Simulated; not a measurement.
SrAg5 in space group P6/mmm (No. 191; Ag on 3g, Sr on 1a, Ag on 2c) is relaxed with PBE (plane waves, PAW). What lattice parameters of the conventional cell result?

a = 5.754 Å, c = 4.670 Å.

The workflow started from an entry of the Crystallography Open Database (COD). Whether it is the stable phase at ambient conditions was not checked. The cell was relaxed with PBE under the symmetry of its start; its stability against distortions is not shown here. No spin polarisation was allowed. Axis ratios of metals converge slowly with the k-mesh, so a and c are less sure than the volume.

Potentials: the later of the program's two PAW sets.
